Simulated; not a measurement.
TiO2 (anatase)

```yaml
crystal:
  lattice:
    - [-1.86965, 1.86965, 4.72756]
    - [1.86965, -1.86965, 4.72756]
    - [1.86965, 1.86965, -4.72756]
  atoms:
    - { symbol: Ti, position: [0.75000, 0.25000, 0.50000] }
    - { symbol: Ti, position: [0.00000, 0.00000, 0.00000] }
    - { symbol: O, position: [0.95798, 0.45798, 0.50000] }
    - { symbol: O, position: [0.79202, 0.79202, 0.00000] }
    - { symbol: O, position: [0.54202, 0.04202, 0.50000] }
    - { symbol: O, position: [0.20798, 0.20798, 0.00000] }
```

The slice is a (001) plane (indices of the conventional cell) through the point (0.208, 0.208, 0.000) (fractional), spanned by u = [101] and v = [011] in vectors of this cell: u (3.74 Å) and v (3.74 Å, at 90° to u). It covers one period; positions are fractions (u, v).

The numbers are results of LDA (plane waves to 420 eV, PAW, scalar-relativistic), not measurements. k mesh 12×12×12. Inside the PAW spheres the values are not all-electron values, and peaks at nuclei hang on which shells count as valence. The relaxation of TiO2 began in C2/c and ended in this group. TiO2 is run without spin polarisation. TiO2 was relaxed with its symmetry unable to fall.

Problem. Sketch the electron localisation function (ELF) on this plane as a map.

Solution. 
```
v \ u  0.00  0.12  0.25  0.38  0.50  0.62  0.75  0.88
-----  ----  ----  ----  ----  ----  ----  ----  ----
0.88   0.78  0.82  0.21  0.39  0.67  0.39  0.21  0.82
0.75   0.68  0.50  0.08  0.06  0.09  0.06  0.08  0.50
0.62   0.09  0.04  0.10  0.52  0.67  0.52  0.10  0.04
0.50   0.01  0.02  0.27  0.71  0.79  0.71  0.27  0.02
0.38   0.09  0.04  0.10  0.52  0.67  0.52  0.10  0.04
0.25   0.68  0.50  0.08  0.06  0.09  0.06  0.08  0.50
0.12   0.78  0.82  0.21  0.39  0.67  0.39  0.21  0.82
0.00      x  0.79  0.26  0.58     x  0.58  0.26  0.79
```

Values: electron localisation function (ELF). Points within 0.4 Å of a nucleus are blanked (x), as the pseudised field means little there.
